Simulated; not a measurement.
Geometry optimisation: input, command and trajectory.

```yaml
crystal:
  lattice:
    - [4.7539273125, 0.0, 0.0]
    - [0.0, 5.2711775223, 0.0]
    - [0.0, 0.0, 2.7756442025]
  atoms:
    - { symbol: Al, position: [0.0, 0.0, 0.0] }
    - { symbol: Al, position: [0.5, 0.5, 0.5] }
    - { symbol: Ni, position: [0.278, 0.362, 0.0] }
    - { symbol: Ni, position: [0.722, 0.638, 0.0] }
    - { symbol: Ni, position: [0.778, 0.138, 0.5] }
    - { symbol: Ni, position: [0.222, 0.862, 0.5] }
basis:
  ecutwfc: 420
kpoints:
  mp_grid: { grid: [4, 4, 6] }
hamiltonian:
  xc: pbe
scf:
  occupations: { method: gaussian, width: 0.1 }
  lower_state_search: "off"
output:
  forces: true
  stress: true
  eigenvalues: true
relax:
  adjacent_minimum: "off"
  f_tol: 0.04
  max_steps: 70
  cell: { stress_tol: 0.4 }
```

```bash
dft run input.yaml --threads 1 --pin off --max-ram 2560MiB --backend cpu --events-out ev --progress --plain --runs-dir out
```

The calculation used an electronic-structure code, DFT PBE, scalar-relativistic, plane waves, PAW.

Of 21 frames 10 are shown, positions in Å and forces in eV/Å; the SCF threshold varies from step to step. Steps run on the plane waves of an earlier cell, with a Pulay correction in the pressure. The basis is chosen afresh for the last frame, the zero of the energies, and at times for earlier ones too; energy and pressure step there, also at an unchanged geometry. Spin polarisation was left out; whether the Ni atoms would carry moments isn't shown by this run.

```xyz
6
Lattice="4.7539 0.0000 0.0000 0.0000 5.2712 0.0000 0.0000 0.0000 2.7756" Properties=species:S:1:pos:R:3:forces:R:3 pbc="T T T" step=1 free_energy_over_end_meV_per_atom=1962.27 pressure_GPa=69.84
Al    0.0000    0.0000    0.0000    0.0000    0.0000    0.0000
Al    2.3770    2.6356    1.3878    0.0000    0.0000    0.0000
Ni    1.3216    1.9082    0.0000   -6.9939   -4.2276    0.0000
Ni    3.4323    3.3630    0.0000    6.9939    4.2276    0.0000
Ni    3.6986    0.7274    1.3878   -6.9939    4.2276    0.0000
Ni    1.0554    4.5438    1.3878    6.9939   -4.2276    0.0000
6
Lattice="5.0272 0.0000 0.0000 0.0000 5.3907 0.0000 0.0000 0.0000 2.9966" Properties=species:S:1:pos:R:3:forces:R:3 pbc="T T T" step=3 free_energy_over_end_meV_per_atom=733.05 pressure_GPa=10.09
Al    0.0000    0.0000    0.0000    0.0000    0.0000    0.0000
Al    2.5136    2.6954    1.4983    0.0000    0.0000    0.0000
Ni    1.1112    1.9823    0.0000   -1.8673   -0.1049    0.0000
Ni    3.9160    3.4084    0.0000    1.8673    0.1049    0.0000
Ni    3.6248    0.7130    1.4983   -1.8673    0.1049    0.0000
Ni    1.4024    4.6777    1.4983    1.8673   -0.1049    0.0000
6
Lattice="5.4487 0.0000 0.0000 0.0000 5.3758 0.0000 0.0000 0.0000 2.8678" Properties=species:S:1:pos:R:3:forces:R:3 pbc="T T T" step=5 free_energy_over_end_meV_per_atom=494.08 pressure_GPa=-2.45
Al    0.0000    0.0000    0.0000    0.0000    0.0000    0.0000
Al    2.7243    2.6879    1.4339    0.0000    0.0000    0.0000
Ni    0.9427    2.0623    0.0000    0.4062    0.1411    0.0000
Ni    4.5059    3.3136    0.0000   -0.4062   -0.1411    0.0000
Ni    3.6671    0.6257    1.4339    0.4062   -0.1411    0.0000
Ni    1.7816    4.7502    1.4339   -0.4062    0.1411    0.0000
6
Lattice="5.8873 0.0000 0.0000 0.0000 4.8933 0.0000 0.0000 0.0000 2.6128" Properties=species:S:1:pos:R:3:forces:R:3 pbc="T T T" step=8 free_energy_over_end_meV_per_atom=360.61 pressure_GPa=2.41
Al    0.0000    0.0000    0.0000    0.0000    0.0000    0.0000
Al    2.9436    2.4466    1.3064    0.0000    0.0000    0.0000
Ni    1.0943    2.0323    0.0000   -0.0884    0.3560    0.0000
Ni    4.7929    2.8610    0.0000    0.0884   -0.3560    0.0000
Ni    4.0380    0.4143    1.3064   -0.0884   -0.3560    0.0000
Ni    1.8493    4.4789    1.3064    0.0884    0.3560    0.0000
6
Lattice="6.1325 0.0000 0.0000 0.0000 4.3770 0.0000 0.0000 0.0000 2.6379" Properties=species:S:1:pos:R:3:forces:R:3 pbc="T T T" step=10 free_energy_over_end_meV_per_atom=241.66 pressure_GPa=3.19
Al    0.0000    0.0000    0.0000    0.0000    0.0000    0.0000
Al    3.0662    2.1885    1.3189    0.0000    0.0000    0.0000
Ni    1.2011    1.9731    0.0000   -0.2875    0.6593    0.0000
Ni    4.9314    2.4039    0.0000    0.2875   -0.6593    0.0000
Ni    4.2673    0.2154    1.3189   -0.2875   -0.6593    0.0000
Ni    1.8652    4.1616    1.3189    0.2875    0.6593    0.0000
6
Lattice="6.0827 0.0000 0.0000 0.0000 4.2896 0.0000 0.0000 0.0000 2.7141" Properties=species:S:1:pos:R:3:forces:R:3 pbc="T T T" step=12 free_energy_over_end_meV_per_atom=187.25 pressure_GPa=3.02
Al    0.0000    0.0000    0.0000    0.0000    0.0000    0.0000
Al    3.0414    2.1448    1.3571    0.0000    0.0000    0.0000
Ni    1.1801    2.1458    0.0000    0.0231   -0.0033    0.0000
Ni    4.9026    2.1439    0.0000   -0.0231    0.0033    0.0000
Ni    4.2214   -0.0010    1.3571    0.0231    0.0033    0.0000
Ni    1.8613    4.2906    1.3571   -0.0231   -0.0033    0.0000
6
Lattice="6.1365 0.0000 0.0000 0.0000 4.2611 0.0000 0.0000 0.0000 2.7272" Properties=species:S:1:pos:R:3:forces:R:3 pbc="T T T" step=14 free_energy_over_end_meV_per_atom=184.72 pressure_GPa=0.25
Al    0.0000    0.0000    0.0000    0.0000    0.0000    0.0000
Al    3.0683    2.1306    1.3636    0.0000    0.0000    0.0000
Ni    1.1958    2.1338    0.0000    0.0000   -0.0120    0.0000
Ni    4.9407    2.1273    0.0000    0.0000    0.0120    0.0000
Ni    4.2641   -0.0032    1.3636    0.0000    0.0120    0.0000
Ni    1.8725    4.2644    1.3636    0.0000   -0.0120    0.0000
6
Lattice="6.3742 0.0000 0.0000 0.0000 4.2315 0.0000 0.0000 0.0000 2.6594" Properties=species:S:1:pos:R:3:forces:R:3 pbc="T T T" step=17 free_energy_over_end_meV_per_atom=29.11 pressure_GPa=6.30
Al    0.0000    0.0000    0.0000    0.0000    0.0000    0.0000
Al    3.1871    2.1157    1.3297    0.0000    0.0000    0.0000
Ni    1.2381    2.1161    0.0000   -0.0745   -0.0015    0.0000
Ni    5.1361    2.1154    0.0000    0.0745    0.0015    0.0000
Ni    4.4252   -0.0004    1.3297   -0.0745    0.0015    0.0000
Ni    1.9490    4.2318    1.3297    0.0745   -0.0015    0.0000
6
Lattice="6.7403 0.0000 0.0000 0.0000 4.1590 0.0000 0.0000 0.0000 2.6302" Properties=species:S:1:pos:R:3:forces:R:3 pbc="T T T" step=19 free_energy_over_end_meV_per_atom=1.61 pressure_GPa=0.51
Al    0.0000    0.0000    0.0000    0.0000    0.0000    0.0000
Al    3.3702    2.0795    1.3151    0.0000    0.0000    0.0000
Ni    1.3263    2.0802    0.0000   -0.0822   -0.0031    0.0000
Ni    5.4141    2.0787    0.0000    0.0822    0.0031    0.0000
Ni    4.6964   -0.0007    1.3151   -0.0822    0.0031    0.0000
Ni    2.0439    4.1597    1.3151    0.0822   -0.0031    0.0000
6
Lattice="6.7198 0.0000 0.0000 0.0000 4.1741 0.0000 0.0000 0.0000 2.6385" Properties=species:S:1:pos:R:3:forces:R:3 pbc="T T T" step=21 free_energy_over_end_meV_per_atom=0.00 pressure_GPa=-0.04
Al    0.0000    0.0000    0.0000    0.0000    0.0000    0.0000
Al    3.3599    2.0870    1.3193    0.0000    0.0000    0.0000
Ni    1.3102    2.0868    0.0000    0.0167    0.0012    0.0000
Ni    5.4096    2.0873    0.0000   -0.0167   -0.0012    0.0000
Ni    4.6701    0.0003    1.3193    0.0167   -0.0012    0.0000
Ni    2.0497    4.1738    1.3193   -0.0167    0.0012    0.0000
```

The start puts this composition into another compound's structure type, which needn't suit it. At the end the space group is Immm (tolerance 0.05 Å).

The k mesh is coarse.

Run time: the PBE cell relaxation behind this (6 atoms in its input) took 6.4 min of wall time on one thread (processor not recorded). The program was a development build.
